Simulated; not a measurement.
FeP4:
```cif
data_Fe4P16
_chemical_formula_sum 'Fe4 P16'
_space_group_name_H-M_alt 'C2221'
_space_group_IT_number 20
_space_group_name_Hall 'C 2c 2'
_cell_length_a 4.93659
_cell_length_b 10.04952
_cell_length_c 5.43657
_cell_angle_alpha 90.000
_cell_angle_beta 90.000
_cell_angle_gamma 90.000
loop_
_atom_site_label
_atom_site_type_symbol
_atom_site_symmetry_multiplicity
_atom_site_Wyckoff_symbol
_atom_site_fract_x
_atom_site_fract_y
_atom_site_fract_z
_atom_site_occupancy
Fe1 Fe 4 b 0.00000 0.17518 0.25000 1
P1 P 8 c 0.31932 0.31595 0.12979 1
P2 P 8 c 0.28669 0.01939 0.19938 1
```
(The calculation used a cell of 10 atoms; values per cell refer to that cell.)

Relaxed with LDA.

### Question
Give the optical modes at the zone centre with their infrared activity from DFPT, LDA (plane waves, PAW).

### Answer
Transverse frequencies, without the LO–TO term; a row sums one degenerate level.

```
ω (cm⁻¹)  degeneracy  IR ((D/Å)²/amu)     activity  symmetry
--------  ----------  ---------------  -----------  --------
179                1             0.23           IR        B1
183                1             0.00  IR-inactive         A
227                1             0.52           IR        B2
245                1             7.83           IR        B1
273                1             0.02           IR        B3
278                1             3.52           IR        B1
289                1             1.16           IR        B3
289                1             0.00  IR-inactive         A
293                1             1.15           IR        B3
297                1            11.43           IR        B1
334                1            12.97           IR        B1
346                1             3.50           IR        B3
360                1            30.95           IR        B2
364                1             0.00  IR-inactive         A
379                1            24.50           IR        B3
392                1            19.04           IR        B1
393                1             6.49           IR        B2
401                1             0.00  IR-inactive         A
415                1             2.40           IR        B3
417                1            13.90           IR        B1
429                1            25.78           IR        B2
449                1             0.00  IR-inactive         A
451                1             6.64           IR        B3
476                1             3.68           IR        B2
476                1             0.00  IR-inactive         A
524                1             0.00  IR-inactive         A
528                1             4.52           IR        B2
```

### Question
How high does the top mode go among those that the LO–TO term moves?

### Answer
459 cm⁻¹ for q along x, 535 cm⁻¹ for q along y, 446 cm⁻¹ for q along z.

Space group C222_1. The first step of the workflow began from a Materials Project structure, measured or hypothetical; the Crystallography Open Database files this formula in space group No. 20, but the cells were not matched. Whether it is the stable phase at ambient conditions was not checked. The LDA relaxation kept the symmetry of its start; phonons on a q-mesh show no instability. No spin polarisation was allowed.

Potentials: the later of the program's two PAW sets.
